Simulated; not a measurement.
Co2Si (P4/nmm), relaxed with PBE (plane waves, PAW): a = b = 3.456 Å, c = 5.749 Å, α = β = γ = 90.00°.

```
Property                                                                       Result
---------------------------  --------------------------------------------------------
ΔH_f (eV/atom)                                                                  -0.30
spin order and moments (μB)  ferromagnetic; net 0.56 per atom; largest site about 1.0
```

### Question
The same phase is relaxed and computed with r²SCAN in the same code. What are the cell and these values now?

### Answer
a = 3.4473 Å, b = 3.4473 Å, c = 5.6701 Å, α = 90.00°, β = 90.00°, γ = 90.00°.

- ΔH_f (eV/atom): -0.17
- spin order and moments (μB): ferromagnetic; net 0.63 per atom; largest site about 1.3

Spin orders computed, not proven ground states: Co2Si, P4/nmm (Co on 2a, Co on 2c, Si on 2c) with PBE ferromagnetic; Co2Si, P4/nmm (Co on 2a, Co on 2c, Si on 2c) with r²SCAN ferromagnetic. Constructed cells (a structure type filled with these elements, in neither database checked): Co2Si, P4/nmm (Co on 2a, Co on 2c, Si on 2c). All cells were relaxed under the symmetry of their starts (and spin orders); stability against distortions was not tested throughout.

Potentials: the earlier of the program's two PAW sets.

The program is a plane-wave DFT code.

Formation energies count from the lowest solids of the elements computed at the same level, not from gases.
